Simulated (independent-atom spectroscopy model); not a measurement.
X-ray reflectivity of LiF / Al₂O₃

Calculated: specular X-ray reflectivity by Parratt recursion with Névot-Croce roughness and Henke factors; no beam divergence or background; θ is the grazing angle of incidence, not 2θ. Photon energy 8047.8 eV; layers from the top.

| layer | density (g/cm³) | thickness (nm) | roughness of its top (nm) |
| --- | --- | --- | --- |
| LiF | 2.64 | 3.23 | 0.22 |
| Al₂O₃ | 3.95 | substrate | 0.31 |

| θ (°) | log₁₀ R |
| --- | --- |
| 0.1 | 0.00 |
| 0.15 | 0.00 |
| 0.2 | -0.01 |
| 0.25 | -0.02 |
| 0.3 | -0.57 |
| 0.35 | -1.29 |
| 0.4 | -1.76 |
| 0.45 | -2.16 |
| 0.5 | -2.54 |
| 0.55 | -2.91 |
| 0.6 | -3.29 |
| 0.65 | -3.68 |
| 0.7 | -3.99 |
| 0.75 | -4.09 |
| 0.8 | -4.02 |
| 0.85 | -3.93 |
| 0.9 | -3.85 |
| 0.95 | -3.80 |
| 1 | -3.77 |
| 1.05 | -3.76 |
| 1.1 | -3.77 |
| 1.15 | -3.79 |
| 1.2 | -3.82 |
| 1.25 | -3.87 |
| 1.3 | -3.92 |
| 1.35 | -3.98 |
| 1.4 | -4.05 |
| 1.45 | -4.13 |
| 1.5 | -4.21 |
| 1.55 | -4.31 |
| 1.6 | -4.42 |
| 1.65 | -4.53 |
| 1.7 | -4.66 |
| 1.75 | -4.80 |
| 1.8 | -4.96 |
| 1.85 | -5.13 |
| 1.9 | -5.31 |
| 1.95 | -5.50 |
| 2 | -5.67 |
| 2.05 | -5.78 |
| 2.1 | -5.81 |
| 2.15 | -5.77 |
| 2.2 | -5.69 |
| 2.25 | -5.62 |
| 2.3 | -5.55 |
| 2.35 | -5.50 |
| 2.4 | -5.47 |
| 2.45 | -5.44 |
| 2.5 | -5.43 |
| 2.55 | -5.44 |
| 2.6 | -5.45 |
| 2.65 | -5.47 |
| 2.7 | -5.51 |
| 2.75 | -5.55 |
| 2.8 | -5.60 |
| 2.85 | -5.66 |
| 2.9 | -5.73 |
| 2.95 | -5.81 |
| 3 | -5.90 |
| 3.05 | -6.00 |

The reflectivity stays below one half from 0.3° on. Away from its ends the grid shows 2 minima deeper than 0.02 in log₁₀ R, and log₁₀ R is -6.0 at 3.05°.
